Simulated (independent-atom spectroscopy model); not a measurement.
## X-ray reflectivity of MoSe₂ / GaAs

Simulated: specular X-ray reflectivity by Parratt recursion with Névot-Croce roughness and Henke factors; no beam divergence or background; θ is the grazing angle of incidence, not 2θ. Photon energy 8047.8 eV; layers from the top.

```
layer  density (g/cm³)  thickness (nm)  roughness of its top (nm)
MoSe₂             6.61            12.6                       0.61
 GaAs             5.32       substrate                        0.6
```

(θ (°), log₁₀ R): (0.100, -0.01), (0.150, -0.02), (0.200, -0.03), (0.250, -0.04), (0.300, -0.08), (0.350, -0.38), (0.400, -0.83), (0.450, -1.42), (0.500, -1.87), (0.550, -1.91), (0.600, -1.96), (0.650, -2.13), (0.700, -2.42), (0.750, -2.76), (0.800, -2.95), (0.850, -2.94), (0.900, -2.93), (0.950, -3.02), (1.000, -3.21), (1.050, -3.49), (1.100, -3.74), (1.150, -3.80), (1.200, -3.75), (1.250, -3.76), (1.300, -3.86), (1.350, -4.07), (1.400, -4.34), (1.450, -4.54), (1.500, -4.54), (1.550, -4.49), (1.600, -4.51), (1.650, -4.64), (1.700, -4.86), (1.750, -5.13), (1.800, -5.29), (1.850, -5.27), (1.900, -5.23), (1.950, -5.26), (2.000, -5.40), (2.050, -5.63), (2.100, -5.91), (2.150, -6.06), (2.200, -6.03), (2.250, -5.99), (2.300, -6.04), (2.350, -6.19), (2.400, -6.43), (2.450, -6.71), (2.500, -6.85), (2.550, -6.82)

The reflectivity stays below one half from 0.35° on. Away from its ends the grid shows 5 minima deeper than 0.02 in log₁₀ R, and log₁₀ R is -6.8 at 2.55°.
